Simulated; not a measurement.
The relaxed structure here is a generated cell of GaAs: the first start was made by placing the elements on the sites of a structure type, and the end was not matched to a known phase here, so it may be hypothetical. Known forms of GaAs include space group No. 216.

One stationary structure of GaAs. Method: PBEsol (plane waves to 420 eV, PAW, scalar-relativistic).

```
CELL_PARAMETERS angstrom
     -1.87302     1.87302     5.32422
      1.87302    -1.87302     5.32422
      1.87302     1.87302    -5.32422
ATOMIC_POSITIONS crystal
  Ga 0.75000 0.25000 0.50000
  Ga 0.00000 0.00000 0.00000
  As 0.50000 0.50000 0.00000
  As 0.25000 0.75000 0.50000
```

Problem. Determine the symmetry and give the standard cell with its independent sites.

Solution. Space group I4₁/amd, origin choice 1 (No. 141); a = b = 3.746 Å, c = 10.648 Å, α = β = γ = 90.00°

```csv
atom,site,symmetry,x,y,z
Ga,4a,-4m2,0.0000,0.0000,0.0000
As,4b,-4m2,0.0000,0.0000,0.5000
```

This is the AFLOW prototype AB_tI8_141_a_b ("40", as in NbP).

Problem. Give the shortest distances between elements (the closest pairs, up to four, under 3.6 Å).

Solution. As–Ga 2.65 Å; As–As 3.26 Å; Ga–Ga 3.26 Å.

```json
{
 "volume_per_atom": "18.68 Å³",
 "density": "6.43 g/cm³",
 "band_gap": "zero (metallic)",
 "Density of states at the Fermi level": "about 0.43 states/eV/atom (0.05 eV Fermi–Dirac broadening, 17×17×17 k-mesh)"
}
```

No spin polarisation in the result.

The run could not lose the symmetry of its start: the end is stationary, and may be a saddle point rather than a minimum.

All atoms sit on sites fixed by symmetry, so only the cell could relax.
